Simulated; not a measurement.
The relaxed structure here is a generated cell of NbAs: the first start was made by a random draw of sites in a space group, and the end was not matched to a known phase here, so it may be hypothetical.

One stationary structure of NbAs. The numbers are results of PBEsol (plane waves to 420 eV, PAW, scalar-relativistic), not measurements.

```xyz
8
Lattice="4.7104 0.0000 0.0000 0.0000 4.5034 0.0000 -2.2279 0.0000 7.3889" Properties=species:S:1:pos:R:3 pbc="T T T"
As     0.3854     2.2517     3.2424
As     0.3870     2.2517     5.8964
As     2.7426     2.2517     1.4591
As     0.1401     0.0000     0.9748
Nb     1.8584     0.0000     2.8348
Nb     2.7485     2.2517     4.2506
Nb     2.5148     0.0000     0.0635
Nb    -1.9660     2.2517     7.1483
```

Find the space group and the Wyckoff positions (tolerance 0.01 Å).

Space group Pm (No. 6); a = 4.710 Å, b = 4.503 Å, c = 7.717 Å, α = γ = 90.00°, β = 106.78°

```csv
atom,site,symmetry,x,y,z
As,1b,m,0.2894,0.5000,0.4388
As,1b,m,0.4596,0.5000,0.7980
As,1b,m,0.6756,0.5000,0.1975
As,1a,m,0.0922,0.0000,0.1319
Nb,1a,m,0.5760,0.0000,0.3837
Nb,1b,m,0.8556,0.5000,0.5753
Nb,1a,m,0.5379,0.0000,0.0086
Nb,1b,m,0.0402,0.5000,0.9674
```

Give the shortest distances between elements (the closest pairs, up to four, under 3.6 Å).

As–Nb 2.51 Å; As–As 2.65 Å; Nb–Nb 2.80 Å.

- Volume per atom = 19.59 Å³
- Density = 7.11 g/cm³
- Band gap = zero (metallic)
- Density of states at the Fermi level = about 0.81 states/eV/atom (0.05 eV Fermi–Dirac broadening, 10×10×7 k-mesh)

The calculation was run without spin polarisation, so magnetism was not tested.

It was reached from a disturbed copy of a P4/mmm (No. 123) cell, against which it lies -0.78 eV/atom.
